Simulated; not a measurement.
Relax this structure to zero stress and force, keeping its symmetry:

```cif
data_structure
_symmetry_space_group_name_H-M 'P 1'
_symmetry_Int_Tables_number 1
_cell_length_a 7.5659
_cell_length_b 7.5659
_cell_length_c 7.5659
_cell_angle_alpha 33.501
_cell_angle_beta 33.501
_cell_angle_gamma 33.501
_cell_volume 117.51
loop_
_atom_site_label
_atom_site_type_symbol
_atom_site_fract_x
_atom_site_fract_y
_atom_site_fract_z
_atom_site_occupancy
Zr1 Zr 0.37420 0.37420 0.37420 1
Sc1 Sc 0.87565 0.87565 0.87565 1
Ni1 Ni 0.00071 0.00071 0.00071 1
Ni2 Ni 0.49923 0.49923 0.49923 1
Sn1 Sn 0.12537 0.12537 0.12537 1
Sn2 Sn 0.62486 0.62486 0.62486 1
```

Level of theory: DFT PBE, scalar-relativistic, plane waves, PAW.

Cutoff 420 eV; k points 9×9×9 on the computed 6-atom cell (Γ-centred); Gaussian smearing, width 0.10 eV; no spin polarisation.

**Question.** What does it relax to?

**Answer.** The volume decreases by 0.04 Å³/atom to 19.54 Å³/atom, and the energy falls by 0.6 meV/atom. Final structure:
```cif
data_structure
_symmetry_space_group_name_H-M 'R3m:H'
_symmetry_Int_Tables_number 160
_cell_length_a 4.3527
_cell_length_b 4.3527
_cell_length_c 21.4371
_cell_angle_alpha 90.000
_cell_angle_beta 90.000
_cell_angle_gamma 120.000
_cell_volume 351.73
loop_
_atom_site_label
_atom_site_type_symbol
_atom_site_symmetry_multiplicity
_atom_site_Wyckoff_symbol
_atom_site_fract_x
_atom_site_fract_y
_atom_site_fract_z
_atom_site_occupancy
Zr1 Zr 3 a 0.33333 0.66667 0.29281 1
Sc1 Sc 3 a 0.00000 0.00000 0.12351 1
Ni1 Ni 3 a 0.66667 0.33333 0.33198 1
Ni2 Ni 3 a 0.33333 0.66667 0.16817 1
Sn1 Sn 3 a 0.66667 0.33333 0.20800 1
Sn2 Sn 3 a 0.33333 0.66667 0.04219 1
```

Spin polarisation was left out, and a magnetic state may lie lower.

Cost: 1 run of about 16 core-minutes, on AMD EPYC (Zen 3) (shared hosts).